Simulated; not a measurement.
# CsCl-type AcAg: a workflow

Computed with an electronic-structure code (plane waves, PAW, 600 eV cutoff): PBEsol, scalar-relativistic, no spin polarisation, 8×8×8 k-mesh, Gaussian smearing of 0.05 eV. The datasets are the program's generated set soft_2.

The cell came from substitution into a structure type; no database entry of this phase was matched, which doesn't show that none exists.

The start:

```cif
data_structure
_symmetry_space_group_name_H-M 'P 1'
_symmetry_Int_Tables_number 1
_cell_length_a 4.0050
_cell_length_b 4.0050
_cell_length_c 4.0050
_cell_angle_alpha 90.000
_cell_angle_beta 90.000
_cell_angle_gamma 90.000
_cell_volume 64.24
loop_
_atom_site_label
_atom_site_type_symbol
_atom_site_fract_x
_atom_site_fract_y
_atom_site_fract_z
_atom_site_occupancy
Ac1 Ac 0.00000 0.00000 0.00000 1
Ag1 Ag 0.50000 0.50000 0.50000 1
```

The first steps of the search for zero pressure:

```csv
run,level,k-mesh,kind,V (Å³/atom),P (GPa),gap on the mesh (eV)
1,PBEsol,8×8×8,fixed cell,32.12,-4.0,metal
2,PBEsol,8×8×8,fixed cell,31.27,-3.0,metal
```

Problem. At which volume does PBEsol reach zero pressure?

Solution. 29.28 Å³/atom, about 8.8 % under the start.

The steps that followed:

```csv
run,level,k-mesh,kind,V (Å³/atom),P (GPa),E − E(final) (meV/atom),gap on the mesh (eV)
3,PBEsol,8×8×8,fixed cell,29.71,-0.7,1.1,metal
4,PBEsol,8×8×8,fixed cell,29.28,0.0,0.0,metal
```

The final structure (symmetry read at 0.01 Å). The structure is cubic, space group Pm-3m (No. 221). Conventional cell: a = 3.883 Å, b = 3.883 Å, c = 3.883 Å, α = 90.00°, β = 90.00°, γ = 90.00°. Ac (site symmetry m-3m) has 8 Ag at 3.36 Å as nearest neighbours. Around Ag (site symmetry m-3m) lie 8 Ac at 3.36 Å. (Shells end 15 % past the nearest neighbour.)

```tsv
atom	site	symmetry	x	y	z
Ac	1a	m-3m	0.0000	0.0000	0.0000
Ag	1b	m-3m	0.5000	0.5000	0.5000
```

- At the final geometry the gap, band path included, is zero (metallic).
- The equation of state gives B0 = 53 GPa.
- Against the elements' standard states, run alike and uncorrected, the formation energy is -0.24 eV/atom.
- The runs in the table took roughly 0.8 core-minutes.

Scalar-relativistic only: spin–orbit splittings of the heavy atoms' levels are missing.
